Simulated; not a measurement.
Bulk modulus and its pressure derivative give the pressure that a small compression needs; a soft, simple solid makes a sensitive pressure gauge, a stiff one a good anvil or seat.

The reference row is MgO. Hydrostatic compression by 5 % of the volume (V₀/V = 1.0526), no change of phase.

Where the numbers come from: B₀, B₀′: PBE, Birch–Murnaghan fit of energy against volume; volume per atom: PBE, relaxed cell.

Started from generated or typed cells, with no claim that the phase is known: CsGeI3 (P6₃/mmc, hP10); MoGe (P-6m2, hP2). Runs started from generated or typed cells of the structure named: MgO; CdSiP2. Spin–orbit coupling is left out unless named.

Definitions used: linear estimate = B₀ × compression; P = (B₀/B₀′)[(V₀/V)^B₀′ − 1]; modulus under load = B₀ + B₀′P; relative pressure = P/P_ref.

```
crystal                     B₀ (GPa)  B₀′  V (Å³/atom)  linear estimate (GPa)  Murnaghan pressure (GPa)  modulus there (GPa)  pressure (relative)
--------------------------  --------  ---  -----------  ---------------------  ------------------------  -------------------  -------------------
MgO (rock salt), reference       149  4.1         9.62                    7.5                     8.500                  184                 1.00
CsGeI3 (P6₃/mmc, hP10)          8.90  6.8        45.27                   0.45                    0.5459                 12.6                0.064
CdSiP2 (chalcopyrite)           74.4  4.5        21.67                    3.7                     4.290                 93.7                 0.50
Mg2Si (Fm-3m)                   54.1  4.0        21.48                    2.7                     3.078                 66.4                 0.52
MoGe (P-6m2, hP2)                171  4.1        16.06                    8.6                     9.755                  211                 1.15
```

Question: One entry in the column «pressure (relative)» was worked out wrongly. Which, and what should it be?

Answer: The row of Mg2Si shows 0.52. From its own inputs, relative pressure: 3.078/8.500 = 0.36. The other rows agree with the rules.

With the correction: In order of relative pressure, highest first: MoGe (P-6m2, hP2) (1.15 ± 0.12) ≈ MgO (1.00 ± 0.10), CdSiP2 (0.50 ± 0.051), Mg2Si (0.36 ± 0.036), CsGeI3 (P6₃/mmc, hP10) (0.064 ± 0.0065). The ± follows from allowances picked for this note (B₀ 10 %, B₀′ 0.4), carried to first order and added in quadrature, each row's own inputs moving alone; ≈ joins neighbours closer than their two ± added in quadrature. At the edge of that rule, so that a last digit could turn the call: MgO and MoGe (P-6m2, hP2).

B₀′ is the least certain number of such a fit, often by half a unit. Where several phases of a formula are at hand, those over 0.1 eV/atom above the lowest were not drawn (by r²SCAN where it compared them, else by the largest value; a layered or molecular lowest phase counts only with a dispersion term); other phases could lie lower still. Rows were sampled with a lean to familiar crystals, related or not, whatever their agreement with measurement; tables with many equal figures were not kept. Limits of the draw: no layered crystals, B₀′ of 2 to 8; no unfamiliar magnets, and cubic perovskites only if shown or known to be stable. As a rule kept out of such tables: 4f compounds, open-shell compounds run without a Hubbard term, cells found unstable in the tests at hand, cells close to a higher symmetry, and runs set to a pressure or over 12 % in volume from the crystal's fullest run.
